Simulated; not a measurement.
**Contact hyperfine fields in Li6MnF8**

Cell: a Materials Project structure (computed, not necessarily an observed phase), taken as it stands.

Space group Fm-3m (No. 225); a = 8.4286 Å.

```csv
site,Wyckoff,site symmetry,x,y,z
Li,24d,m.mm,0.2500,0.2500,0.5000
Mn,4a,m-3m,0.0000,0.0000,0.0000
F8,24e,4m.m,0.2467,0.5000,0.5000
F12,8c,-43m,0.2500,0.2500,0.2500
```

One atom of each set is listed; the run and its k-mesh use a cell of 15 atoms with edges of 5.96, 5.96, 5.96 Å.

All values are calculated (DFT, r2SCAN, plane waves and PAW, scalar-relativistic, collinear spin, 500 eV cutoff, Γ-centred 5×5×5 k-points, Fermi–Dirac smearing 0.02 eV), not measured. Start moments as typed (μB): 5 on each Mn, none on the rest.

B_c = (2μ₀/3)μB(ρ↑ − ρ↓), with the spin density averaged over the Thomson radius around the nucleus, 7.77 T per e/Å³, positive along the up direction of the run. The valence column is what the valence and semicore waves of the PAW files give as listed; the rest comes from solving these waves and the inner shells again in each spin's potential.

Problem. Give the site moments and the Fermi-contact fields.

Solution. The cell's net moment is 5.00 μB; the site moments, counted in spheres around the atoms, add up to 4.44 μB, and the difference lies between the spheres. One atom of each set is listed.

| site | m (μB) | B_c (T) | valence column (T) | rest (T) |
| --- | --- | --- | --- | --- |
| Li | 0.00 | 0.0 | 0.0 | 0.0 |
| Mn | 4.17 | -34.3 | 47.0 | -81.3 |
| F8 | 0.05 | 4.0 | 5.0 | -1.0 |
| F12 | 0.00 | -0.1 | -0.1 | 0.0 |

On Mn the field amounts to -8.2 T per μB of the site's moment: core polarisation sets it against the moment.

The program didn't check the stability of this electronic state in full, so a lower one may lie near. All moments on Mn are parallel here (one such atom a cell), as the cell imposes; many such compounds order antiparallel, where fields on atoms that lie between magnetic neighbours largely cancel. The magnetic order is the one that the run reached from its start moments, not necessarily the measured one. Semilocal functionals underestimate core polarisation, so for a given moment the contact field on a magnetic ion comes out too small, by up to a factor of two. Orbital and dipolar fields are left out; they are small for half-filled shells and for d³ or d⁸ ions in regular octahedra, but can rival the contact field on other open-shell ions. Fields under about 2 T can be off by more than a tenth.

Cost: the run behind this (15 atoms in its input) took 32 s on one thread of Intel Xeon Platinum 8488C (Sapphire Rapids). The command was `dft run input.yaml --threads 1 --pin off --max-ram 2560MiB --backend cpu --events-out ev --progress --plain --runs-dir out`. The host was shared, so the time is rough. The program was a development build.
